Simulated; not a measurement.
Relaxed-ion elastic tensor of AlNi (rock salt, space group No. 225) in GPa (Voigt order), the unnamed program at the PBEsol level (PAW); density 5.15 g/cm³, 13.82 Å³ per atom.

|  | 1 | 2 | 3 | 4 | 5 | 6 |
|---|---|---|---|---|---|---|
| 1 | 254 | 55.2 | 55.2 | 0.0 | 0.0 | 0.0 |
| 2 | 55.2 | 254 | 55.2 | 0.0 | 0.0 | 0.0 |
| 3 | 55.2 | 55.2 | 254 | 0.0 | 0.0 | 0.0 |
| 4 | 0.0 | 0.0 | 0.0 | -29.3 | 0.0 | 0.0 |
| 5 | 0.0 | 0.0 | 0.0 | 0.0 | -29.3 | 0.0 |
| 6 | 0.0 | 0.0 | 0.0 | 0.0 | 0.0 | -29.3 |

Q: Is the crystal mechanically stable?

A: No: the smallest eigenvalue of C is -29.3 GPa.

Space group Fm-3m (rock salt). The start of the workflow was typed in or built on a structure type; neither database checked (COD, Materials Project) lists it. It is not the phase usual at ambient conditions (space group No. 221). The PBEsol relaxation kept the symmetry of its start. At this level the phase is mechanically unstable. The workflow began spin-polarised and lost its moments. As this level gives no gap, shear constants depend on the k-mesh and smearing (Fermi–Dirac, 0.1 eV here).

Potentials: the earlier of the program's two PAW sets. The files were generated under PBE; for other functionals the program regenerates the frozen cores, and for LDA and PBEsol the local potential too.
